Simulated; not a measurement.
**ZrTa, first-principles data**

ZrTa:
```xyz
2
Lattice="2.8489 0.0000 0.0000 0.0000 2.8489 0.0000 0.0000 0.0000 4.8572" Properties=species:S:1:pos:R:3 pbc="T T T"
Ta     0.0000     0.0000     0.0000
Zr     1.4245     1.4245     2.4286
```

Space group P4/mmm (No. 123), L1₀ or tetragonal B2; conventional cell a = b = 2.8489 Å, c = 4.8572 Å, α = β = γ = 90.00°.

Method: PBEsol in a plane-wave PAW code. The cell and atoms are relaxed at this level. Other levels are named where they apply.

### Cell and energy

* **Volume per atom**: 19.71 Å³
* **Density**: 11.46 g/cm³
* **Formation energy from the elements (no fitted shifts)**: 21 kJ/mol of atoms

### Electronic structure

- Electronic character: metallic (no gap)
- Density of states at the Fermi level: 1.5 states/eV per atom (mean over ±0.08 eV)
- Gap with spin–orbit coupling: none (metallic)

### Mechanics

Bulk modulus (Birch–Murnaghan fit): 138 GPa
Pressure derivative B′: 3.9
Elastic constants (relaxed ions, GPa): C11 = 172, C12 = 122, C13 = 117, C33 = 216, C44 = 29.2, C66 = -18.0
Mechanical stability: unstable (C has a negative eigenvalue)

### Phonons

- Highest zone-centre frequency: 108 cm⁻¹
- Zone-centre stability: no imaginary mode at Γ

The start of the workflow was typed in or built on a structure type; neither database checked (COD, Materials Project) lists it. Whether it is the stable phase at ambient conditions was not checked. The PBEsol relaxation kept the symmetry of its start. No spin polarisation was allowed. Its formation energy is positive at this level, so the cell may be metastable or incomplete. As this level gives no gap, shear constants depend on the k-mesh and smearing (Fermi–Dirac, 0.1 eV here). As this level gives no gap, phonon frequencies hold no LO–TO term and depend on the k-mesh and smearing (Fermi–Dirac, 0.1 eV here). Axis ratios of metals converge slowly with the k-mesh, so a and c are less sure than the volume. On the denser mesh and wider smearing of the elastic run this cell carries a stress of 0.4 GPa. The references are the lowest solids computed at this level, not always the standard phases. Scalar-relativistic: spin–orbit coupling is off unless named, which matters more the heavier the elements.

Potentials: the earlier of the program's two PAW sets. The files were generated under PBE; for other functionals the program regenerates the frozen cores, and for LDA and PBEsol the local potential too.
